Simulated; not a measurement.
Relaxed YPd2Si2 (space group I4/mmm):

```xyz
5
Lattice="-2.0480 2.0480 4.9553 2.0480 -2.0480 4.9553 2.0480 2.0480 -4.9553" Properties=species:S:1:pos:R:3 pbc="T T T"
Y      0.0000     0.0000     0.0000
Si     0.0000     0.0000     6.1136
Si     0.0000     0.0000     3.7970
Pd     0.0000     2.0480     2.4776
Pd     2.0480     0.0000     2.4776
```

In this cell atom 3 (Si, nearest neighbour Si at 2.317 Å; its periodic images, 4.1 Å or more away, move with it) is moved by s along Cartesian z, unit vector (0.000, 0.000, 1.000); all other atoms and the cell stay fixed.

Calculation: PBEsol (plane waves to 420 eV, PAW, scalar-relativistic). k mesh 13×13×13 (Γ-centred), Fermi-Dirac smearing 0.05 eV. The energy includes the smearing's −TS. Left out: 1 of 11 points, with atoms too close for the PAW data. With partly filled bands, energies and forces of such displacements shift with the k mesh and the smearing. YPd2Si2 is run without spin polarisation. YPd2Si2 was relaxed with its symmetry unable to fall. The zero of ΔE is the undisplaced structure. The last digit holds for this mesh only.

```tsv
s (Å)	ΔE (meV/cell)
-0.690	2422.5
-0.552	1641.7
-0.414	973.8
-0.276	456.9
-0.138	121.6
0.000	0.0
0.138	146.9
0.276	659.8
0.414	1714.6
0.552	3604.0
```

### Question
What force constant k = d²E/ds² at s = 0 does the table give?

### Answer
14 eV/Å². It is the second difference of the nearest points, corrected with the next pair.

### Question
With k = 13.87 eV/Å² from the forces, is the well harmonic out to s = 0.552 Å?

### Answer
½ks² = 2113 meV/cell against the computed 3604 meV/cell, so the well is stiffer than harmonic there.

(For displaced atoms, the force is minus the slope of the energy, and its curvature is a force constant, which sets phonon frequencies.)
